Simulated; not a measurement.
A trial cell of BAs, before relaxation:

```
B As
1.0
     4.98559   -1.52153    0.00000
     4.98559    1.52153    0.00000
    -2.47893    0.00000    6.63906
B As
3 3
Direct
  0.02334 0.02334 0.00602
  0.38892 0.38892 0.27311
  0.31340 0.31340 0.66444
  0.67254 0.67254 0.32943
  0.02730 0.02730 0.61679
  0.74117 0.74117 0.94354
```

Computed with DFT PBE, scalar-relativistic, plane waves, PAW. Cutoff 420 eV, Gaussian smearing, Γ-centred meshes. Cell and atoms relax first on a coarse mesh, the cell is then made exact in the group found at 0.06 to 0.08 Å, and last on a converged mesh; the steps can't lower the symmetry of their start. No spin polarisation.

A guess keeps its type if space group and coordination stay and the shape of the cell changes little (axis ratios within about 15 %, angles within 6°); the volume may change.

Q: Will the relaxed cell still be of the starting type?

A: It doesn't keep its type. The symmetry stays Cm (No. 8). The volume per atom grows by 13.1 %, from 16.8 to 19.0 Å³. The shortest distance goes from 2.69 Å (B–As) to 1.65 Å (B–B). Counting neighbours within 15 % of an atom's shortest distance, the start has As 10/12, B 12 and the end As 2/3/4, B 1/3. In detail, at the end B on its first site has 3 As at 2.00–2.08 Å, 1 As at 2.42 Å and 2 B at 2.53 Å; around B on its second site lie 1 B at 1.65 Å, 2 As at 2.10 Å, 1 As at 2.34 Å and 2 B at 2.53 Å; As on its first site has 3 B at 2.08–2.17 Å and 1 B at 2.34 Å; 3 more sites not described.

```
B As
1.0
     6.31267   -1.69120    0.00000
     6.31267    1.69120    0.00000
    -0.83247    0.00000    5.33691
B As
3 3
Direct
  0.99000 0.99000 0.91748
  0.61876 0.61876 0.78275
  0.55858 0.55858 0.48802
  0.43113 0.43113 0.71624
  0.05086 0.05086 0.28185
  0.18400 0.18400 0.98032
```

Formation energies are uncorrected and refer to the elements' standard structures at the same level.

Q: At what energy does it end?

A: +0.313 eV/atom. A positive value: parting into the elements would lower its energy.

The last run used an 8×8×6 mesh (in the run's order of axes) for its 6-atom cell and Gaussian smearing of 0.02 eV. No dispersion correction is applied, so the spacing and binding between layers, chains or molecules are poorly described. The reference form of As is held partly by dispersion forces, which this level lacks. Symmetry constrained the relaxation, so the result can be a saddle point. Another cell of the same search, in F-43m, lies 0.34 eV/atom lower, so this cell isn't the stable form at this level.

In counts of neighbours, a slash parts the counts of unlike sites.

Cost: 5 of the runs behind this (inputs of 2 to 6 atoms; 1 unconverged or failed) lasted 3.7 s to 3.8 min of wall time each (median 42 s), on one thread of AMD EPYC 9R45 (Zen 5). Launch command: `dft run input.yaml --threads 1 --pin off --max-ram 2560MiB --backend cpu --events-out ev --progress --plain --runs-dir out`. The hosts were shared, so the times are rough. The program was a development build.
